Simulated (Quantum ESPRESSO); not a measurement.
```yaml
crystal:
  lattice:
    - [4.50617, 0.00000, 0.00000]
    - [0.00000, 4.50617, 0.00000]
    - [0.00000, 0.00000, 6.34882]
  atoms:
    - { symbol: Al, position: [0.00000, 0.00000, 0.00000] }
    - { symbol: In, position: [0.50000, 0.50000, 0.50000] }
    - { symbol: Sb, position: [0.00000, 0.50000, 0.23337] }
    - { symbol: Sb, position: [0.50000, 0.00000, 0.76663] }
```
The geometry is a computed Materials Project entry, not a measured one. It is AlInSb2 in P-4m2; whether this form has been observed was not checked. Stability against distortions was not tested.

A lattice sum over point charges, one formal value an element (Al +3, In +3, Sb -3), with no Sternheimer factor, costs far less than a self-consistent run. Taken along the main axis of each site's self-consistent tensor, it gives:

```json
[
 {"site": "Al (atom 1)", "V along that axis, point charges (a.u.)": "0.010"},
 {"site": "In (atom 2)", "V along that axis, point charges (a.u.)": "-0.008"},
 {"site": "Sb (atoms 3, 4)", "V along that axis, point charges (a.u.)": "0.009"}
]
```

Task: How do the values of a PBE PAW density (pw.x of a modified build of Quantum ESPRESSO, JTH datasets) with the all-electron reconstruction of Petrilli and co-workers compare?

Result: 
| site | Vzz, PAW (a.u.) | PAW over point charges |
|---|---|---|
| Al | 0.053 | 5.3 |
| In | -0.091 | 11 |
| Sb | -0.287 | -32 |
Along that axis the sign differs on Sb.  Cores are frozen. Against all-electron runs on small test molecules, this scheme's |Vzz| missed by −7 % on Al, −17 % on In. Sb had no test against all-electron runs. Spin–orbit coupling is left out, a limit on In, Sb.
